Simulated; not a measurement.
CrO2 (rutile), relaxed and computed with several functionals (plane waves, PAW).

| functional | a (Å) | c (Å) | V (Å³/atom) | ΔH_f (eV/atom) | B₀ by P(V) fit (GPa) | spin order and moments (μB) |
|---|---|---|---|---|---|---|
| r²SCAN | 4.404 | 2.912 | 9.41 | -2.16 | 251 | ferromagnetic; net 0.67 per atom; largest site about 2.2 |
| PBE | ___ | ___ | ___ | ___ | ___ | ___ |
| PBEsol | 4.392 | 2.888 | 9.29 | -1.93 | 253 | ferromagnetic; net 0.67 per atom; largest site about 2.1 |

Complete the blanks.


- PBE, a (Å): 4.444
- PBE, c (Å): 2.922
- PBE, V (Å³/atom): 9.62
- PBE, ΔH_f (eV/atom): -1.89
- PBE, B₀ by P(V) fit (GPa): 228
- PBE, spin order and moments (μB): ferromagnetic; net 0.67 per atom; largest site about 2.1

Spin orders computed, not proven ground states: CrO2, rutile with r²SCAN ferromagnetic; CrO2, rutile with PBE ferromagnetic; CrO2, rutile with PBEsol ferromagnetic. All cells were relaxed under the symmetry of their starts (and spin orders); stability against distortions was not tested throughout. No Hubbard U is applied.

Potentials: the later of the program's two PAW sets.

The program is a plane-wave DFT code.

Formation energies count from the lowest solids of the elements computed at the same level, not from gases.
